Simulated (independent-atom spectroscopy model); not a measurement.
**Ion backscattering of Co₂NiO₄**

Material: Co₂NiO₄, density 5.788 g/cm³ (from a DFT-relaxed cell). Calculated for a thin film: kinematic factor at the mean atomic weight, Rutherford cross section in the laboratory frame with L'Ecuyer screening, area = atoms × cross section. Energy loss, isotope splitting and nuclear resonances are left out, resolution is ideal, and atoms about as light as the ion give no peak.

Conditions: 1 MeV ⁴He ions, scattering angle 170°.

| energy (keV) | assignment | relative intensity | kinematic factor | cross section (b/sr) |
| --- | --- | --- | --- | --- |
| 362 | O | 15.7 | 0.3625 | 0.296 |
| 763 | Ni | 53.7 | 0.7625 | 4.05 |
| 763 | Co | 100.0 | 0.7634 | 3.77 |
